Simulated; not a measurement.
## antifluorite-structured Ac2S

Level of theory: DFT, PBEsol, scalar-relativistic, no spin polarisation; plane waves to 600 eV with PAW datasets, 8×8×8 k-mesh, Gaussian smearing of 0.05 eV; PAW files: the program's generated set soft_2.

```yaml
crystal:
  lattice:
    - [0.00000, 3.61619, 3.61619]
    - [3.61619, 0.00000, 3.61619]
    - [3.61619, 3.61619, 0.00000]
  atoms:
    - { symbol: Ac, position: [0.25000, 0.25000, 0.25000] }
    - { symbol: Ac, position: [0.75000, 0.75000, 0.75000] }
    - { symbol: S, position: [0.00000, 0.00000, 0.00000] }
```

The start was a prototype's sites filled with these elements, not a measured cell.

Cell and atoms are those of this level's equilibrium.

Path: Γ–X–U | K–Γ–L–W–X, with Γ = (0.000, 0.000, 0.000), X = (0.500, 0.000, 0.500), U = (0.625, 0.250, 0.625), K = (0.375, 0.375, 0.750), L = (0.500, 0.500, 0.500), W = (0.500, 0.250, 0.750) in reciprocal vectors of the calculation's cell.

**Question.** Is it a metal or an insulator, and if it has a gap, where are the band edges on this path?

**Answer.** A metal: bands cross the Fermi level.

Levels between -4 and 4 eV from the Fermi level at the path's named points:
```tsv
point	below E_F (eV)	above E_F (eV)
Γ	-2.06 -1.38 -1.38	2.30 2.30 2.30
X	-3.86 -3.86 -1.35 -0.57 -0.30	1.52 2.25 2.52 2.52 2.75 2.75 3.71
U and K	-1.19 -0.11	0.36 1.08 1.47 2.36 2.71 3.38 3.42 3.59 3.75 3.87 3.99
L	-0.27	0.40 0.40 1.08 1.85 1.85 1.90 1.90 3.09 3.44
W	-0.86 -0.04 -0.04	1.04 1.84 1.84 2.90 3.62 3.65 3.65 3.74
```

A formal count (Ac³⁺, S²⁻) leaves 4 electrons a formula unit beyond the anions' closed shells. They go into the bands above the anion p states, which fits the metal found.

No spin–orbit coupling, a notable omission for heavy elements.

The PBEsol single point behind this (3 atoms in its input) took 23 s (wall time) on 4 threads (processor not recorded). The program was a development build.
